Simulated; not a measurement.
Problem. WSe2 (CdI2 type, space group No. 164) is relaxed with DFT-r²SCAN with PAW potentials. What lattice parameters of the conventional cell result?

Solution. a = 3.331 Å, c = 6.820 Å.

Problem. Give the free coordinates with the occupied sites.

Solution. In one choice of origin and axes:

```tsv
atom	site	symmetry	x	y	z
W	1a	-3m.	0.0000	0.0000	0.0000
Se	2d	3m.	0.3333	0.6667	0.2453
```

Problem. Is it a metal or does it have a gap at this level?

Solution. No gap at this level.

Space group P-3m1 (CdI2 type). The cell is a constructed one: a structure type filled with these elements; the Crystallography Open Database copy checked does not list it. It is not the phase usual at ambient conditions (space group No. 194). The cell was relaxed with r²SCAN under the symmetry of its start; whether a distortion lowers the energy is not shown. No spin polarisation was allowed. A crystal of weakly bound layers computed without a dispersion correction: the cell and the soft elastic constants depend strongly on that. Scalar-relativistic: spin–orbit coupling is off unless named, which matters more the heavier the elements.

Potentials: the later of the program's two PAW sets.
